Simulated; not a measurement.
Ti2N:
```cif
data_N2Ti4
_chemical_formula_sum 'Ti4 N2'
_space_group_name_H-M_alt 'P42/mnm'
_space_group_IT_number 136
_space_group_name_Hall '-P 4n 2n'
_cell_length_a 4.95207
_cell_length_b 4.95207
_cell_length_c 3.03320
_cell_angle_alpha 90.000
_cell_angle_beta 90.000
_cell_angle_gamma 90.000
loop_
_atom_site_label
_atom_site_type_symbol
_atom_site_symmetry_multiplicity
_atom_site_Wyckoff_symbol
_atom_site_fract_x
_atom_site_fract_y
_atom_site_fract_z
_atom_site_occupancy
Ti1 Ti 4 f 0.29709 0.29709 0.00000 1
N1 N 2 a 0.00000 0.00000 0.00000 1
```

Relaxed with PBE (plane waves, PAW). Indices refer to the conventional cell of P4_2/mnm, a = 4.9521 Å, b = 4.9521 Å, c = 3.0332 Å, α = 90.00°, β = 90.00°, γ = 90.00°.

Simulate the powder diffraction pattern (Cu Kα, λ = 1.54184 Å; lines above 1 %) up to 2θ = 90°.

Simulated powder pattern, Cu Kα, λ = 1.54184 Å (kinematic, ideal powder, no thermal factors, no anomalous dispersion; the 30 strongest lines at most, above 1 %, up to 2θ = 90°):

```
2θ (°)  d (Å)  I/Imax (%)    hkl
------  -----  ----------  -----
25.44   3.502          12  (110)
34.68   2.587         3.8  (101)
36.28   2.476          36  (200)
39.30   2.293         100  (111)
40.74   2.215          30  (210)
51.06   1.789          14  (211)
52.25   1.751          16  (220)
61.10   1.517         8.9  (002)
61.12   1.516         2.7  (221)
64.24   1.450          19  (301)
67.29   1.391          15  (311)
68.29   1.373         2.4  (320)
73.18   1.293         8.0  (202)
76.06   1.251         7.9  (212)
76.07   1.251         7.9  (321)
77.03   1.238         1.6  (400)
79.86   1.201         9.4  (410)
82.67   1.167         2.7  (330)
84.52   1.146         6.5  (222)
```

The workflow started from a Materials Project entry (that database holds measured and hypothetical structures alike); the Crystallography Open Database files this formula in space group No. 136, but the cells were not matched. Whether it is the stable phase at ambient conditions was not checked. The cell was relaxed with PBE under the symmetry of its start; whether a distortion lowers the energy is not shown. The run is not spin-polarised.

Potentials: the earlier of the program's two PAW sets.
